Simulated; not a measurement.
HgSe (zinc blende)

```
CELL_PARAMETERS angstrom
      0.00000     6.25999     6.25999
      3.12999     0.00000     3.12999
      3.12999     3.12999     0.00000
ATOMIC_POSITIONS crystal
  Se 0.37500 0.75000 0.75000
  Se 0.87500 0.75000 0.75000
  Hg 0.00000 0.00000 0.00000
  Hg 0.50000 0.00000 0.00000
```

The atoms are displaced by Q × the pattern below (from a DFPT mode at L = (0.5, 0.0, 0.0), largest move 1; Q in Å), at fixed cell. (q is in reciprocal vectors of the primitive cell; the cell shown is doubled to hold the pattern.)

| atom | x | y | z |
|---|---|---|---|
| Se1 | 0.577 | -0.577 | -0.577 |
| Se2 | -0.577 | 0.577 | 0.577 |
| Hg3 | -0.072 | 0.072 | 0.072 |
| Hg4 | 0.072 | -0.072 | -0.072 |

These are PBE (plane waves to 420 eV, PAW, scalar-relativistic) values and carry that method's errors. k mesh 13×13×13 (Γ-centred), Fermi-Dirac smearing 0.05 eV. Energies are smeared free energies. Compression counts positive. With partly filled bands, energies and forces of such displacements shift with the k mesh and the smearing. At this level the bands of HgSe touch or barely overlap. HgSe was relaxed with its symmetry unable to fall. Spin-orbit coupling is left out, though Hg is heavy. The relaxed volume of HgSe is well above the measured one; the method has no dispersion term. ΔE is measured from the undisplaced structure.

| Q (Å) | ΔE (eV/cell) | −dE/dQ from forces (eV/Å) | P (GPa) |
|---|---|---|---|
| -0.280 | 0.669 | 5.115 | 2.3 |
| -0.233 | 0.455 | 4.087 | 1.6 |
| -0.187 | 0.286 | 3.161 | 1.0 |
| -0.140 | 0.159 | 2.310 | 0.6 |
| -0.093 | 0.070 | 1.511 | 0.2 |
| -0.047 | 0.017 | 0.747 | 0.1 |
| 0.000 | 0.000 | 0.000 | 0.0 |
| 0.047 | 0.017 | -0.747 | 0.1 |
| 0.093 | 0.070 | -1.511 | 0.2 |
| 0.140 | 0.159 | -2.310 | 0.6 |
| 0.187 | 0.286 | -3.161 | 1.0 |
| 0.233 | 0.455 | -4.087 | 1.6 |
| 0.280 | 0.669 | -5.115 | 2.3 |

Read from the data:

```
Property                                                                                                             Result
-----------------------------------------------------------  --------------------------------------------------------------
Energy at Q = 0.280 Å                                                                                          669 meV/cell
Space group of the distorted cell                                                         R3m (No. 160), lowered from F-43m
Symmetry of the curve                                                                         even: the same for both signs
Shape of the curve                                           a single well with its minimum at or next to zero displacement
Harmonic wavenumber from the curvature (finite differences)                                                        163 cm⁻¹
```

The 13 points together took around 40 core-minutes (rough).

(For displaced atoms, the force is minus the slope of the energy, and its curvature is a force constant, which sets phonon frequencies.)
